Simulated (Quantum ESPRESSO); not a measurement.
```xyz
6
Lattice="3.8934 0.0000 0.0000 0.0000 3.8934 0.0000 0.0000 0.0000 7.4932" Properties=species:S:1:pos:R:3 pbc="T T T"
Bi     0.0000     1.9467     6.1966
Bi     1.9467     0.0000     1.2966
Cl     1.9467     0.0000     4.8974
Cl     0.0000     1.9467     2.5958
O      0.0000     0.0000     0.0000
O      1.9467     1.9467     0.0000
```
The cell was made here from a computed Materials Project entry: Bi1 and its equivalents moved by 0.04 Å along (0.00, 0.00, -1.00), space group kept. The parent is BiClO in P4/nmm; whether this form has been observed was not checked. Stability against distortions was not tested.

A lattice sum over point charges, one formal value an element (Bi +3, Cl -1, O -2), with no Sternheimer factor, costs far less than a self-consistent run. Taken along the main axis of each site's self-consistent tensor, it gives:

```tsv
site	V along that axis, point charges (a.u.)
Bi (atoms 1, 2)	0.005
Cl (atoms 3, 4)	-0.023
O (atoms 5, 6)	0.029
```

Problem. How do the values of a PBE PAW density (pw.x of a modified build of Quantum ESPRESSO, JTH datasets) with the all-electron reconstruction of Petrilli and co-workers compare?

Solution. 
| site | Vzz, PAW (a.u.) | PAW over point charges |
|---|---|---|
| Bi | -1.260 | -240 |
| Cl | -0.401 | 18 |
| O | 0.033 | 1.1 |
Along that axis the sign differs on Bi.  Cores are frozen. Against all-electron runs on small test molecules, this scheme's |Vzz| missed by −3 to −9 % on Cl, −2 to +6 % on O. Bi had no test against all-electron runs. Spin–orbit coupling is left out, a limit on Bi.
